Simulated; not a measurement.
KF2:
```xyz
6
Lattice="4.9810 0.0000 0.0000 0.0000 4.9810 0.0000 0.0000 0.0000 4.9344" Properties=species:S:1:pos:R:3 pbc="T T T"
K      2.4905     2.4905     0.0000
K      0.0000     0.0000     2.4672
F      4.2972     4.2972     0.0000
F      0.6838     0.6838     0.0000
F      3.1743     1.8067     2.4672
F      1.8067     3.1743     2.4672
```
The run started spin-polarised and ended ferromagnetic.

Relaxed with PBEsol.

Problem. Map the valence electron density (e/Å³), cut off at 2 on the plane through (0.500, 0.500, 0.000) spanned by u = [1, 0, 0] and v = [0, 1, 0] in lattice vectors, from PBEsol in a plane-wave PAW code.

Solution. x is the fraction of u, y of v (the angle between them is 90°; rows are the nearest grid lines); atoms in the plane: K at (0.00, 0.00), F at (0.36, 0.36), F at (0.64, 0.64).
```
|@@@@+:              :+@@@@|
|@@@@+.              .+@@@@|
|@@@%-.              .-%@@@|
|@@%=:                :=%@@|
|++-:.                .:-++|
|:..          ..:::.    ..:|
|            :+@@@@@=.     |
|           .:%@@@@@*:     |
|           .-@@@@@@@:     |
|           .:%@@@@@#:     |
|        ....:+@@@@@+.     |
|      .::-::::+%@%+:.     |
|     .:+%@%+::::-::.      |
|     .+@@@@@+:....        |
|     :#@@@@@%:.           |
|     :@@@@@@@-.           |
|     :*@@@@@%:.           |
|     .=@@@@@+:            |
|:..    .:::..          ..:|
|++-:.                .:-++|
|@@%=:                :=%@@|
|@@@%-.              .-%@@@|
|@@@@+.              .+@@@@|
|@@@@+:              :+@@@@|
```
Scale: ten equal steps from 0.008 (start of ' ') to 2.00 (end of '@'), in the order ' .:-=+*#%@'; x runs from 0.000 to 1.00, y from 0.000 (bottom) to 1.00 (top).

The density is the valence pseudo-density with augmentation charge, so density and ELF within about 1 Å of a nucleus are not all-electron values.

Space group P4_2/mnm. The workflow started from a Materials Project entry (that database holds measured and hypothetical structures alike); the Crystallography Open Database copy checked does not list it. Its standing as an ambient phase is unchecked. The cell was relaxed with PBEsol under the symmetry of its start; whether a distortion lowers the energy is not shown. Spin order of the final state: ferromagnetic, the only order run, not a proven ground state. No Hubbard U is applied.

Potentials: the later of the program's two PAW sets.
